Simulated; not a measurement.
TlBr (space group Cmcm)

```yaml
crystal:
  lattice:
    - [2.17018, -6.07759, 0.00000]
    - [2.17018, 6.07759, 0.00000]
    - [0.00000, 0.00000, 4.86685]
  atoms:
    - { symbol: Tl, position: [0.39054, 0.60946, 0.75000] }
    - { symbol: Tl, position: [0.60946, 0.39054, 0.25000] }
    - { symbol: Br, position: [0.86379, 0.13621, 0.25000] }
    - { symbol: Br, position: [0.13621, 0.86379, 0.75000] }
```

The slice is a (010) plane (indices of the conventional cell) through the point (0.610, 0.391, 0.250) (fractional), spanned by u = [110] and v = [001] in vectors of this cell: u (4.34 Å) and v (4.87 Å, at 90° to u). It covers one period; positions are fractions (u, v).

Computed with PBEsol (plane waves to 420 eV, PAW, scalar-relativistic). k mesh 8×8×7. These are valence fields of a PAW run, semicore shells included where kept as valence: close to a nucleus they are smooth pseudo fields. Spin-orbit coupling is left out, though Tl is heavy. This structure of TlBr comes from the Materials Project and wasn't matched to a measured cell, so whether it has been observed is unchecked; the measured ambient cells at hand have space group No. 221. TlBr was relaxed with its symmetry unable to fall.

Problem. Sketch the electrostatic potential energy of an electron, from the cell's mean on this plane as a map.

Solution. 
```
|xxxxx .+#%@@%#+. xxxx|
|xxxxx :*#%@@%#*: xxxx|
|xxxx  =*%@@@@%*=  xxx|
|xxx  -*#%@@@@%#*-  xx|
|    -+#%%%%%%%%#+-   |
|  :=+####****####+=: |
|++**###*=:..:=*###**+|
|###%%#*- xxxx -*#%%##|
|%%%%%#-xxxxxxxx-#%%%%|
|@@@@%*.xxxxxxxx.*%@@@|
|@@@@%+ xxxxxxxx +%@@@|
|@@@@%=xxxxxxxxxx=%@@@|
|@@@@%+ xxxxxxxx +%@@@|
|@@@@%*.xxxxxxxx.*%@@@|
|%%%%%#-xxxxxxxx-#%%%%|
|###%%#*- xxxx -*#%%##|
|++**###*=:..:=*###**+|
|  :=+####****####+=: |
|    -+#%%%%%%%%#+-   |
|xxx  -*#%@@@@%#*-  xx|
|xxxx  =*%@@@@%*=  xxx|
|xxxxx :*#%@@%#*: xxxx|
|xxxxx .+#%@@%#+. xxxx|
|xxxxx .+#%@@%#+. xxxx|
```
Scale: ten equal steps from -1.00 (start of ' ') to 7.01 (end of '@'), in the order ' .:-=+*#%@'. Values: electrostatic potential energy of an electron, from the cell's mean, in eV. The map has 21 points along u (one character each, u = 0 at the left) and 24 along v (v = 0 in the bottom row). Points within 1 Å of a nucleus are blanked (x), as the pseudised field means little there. Values under -1 eV are set to -1. The zero, the cell's mean, hangs on the PAW cores.
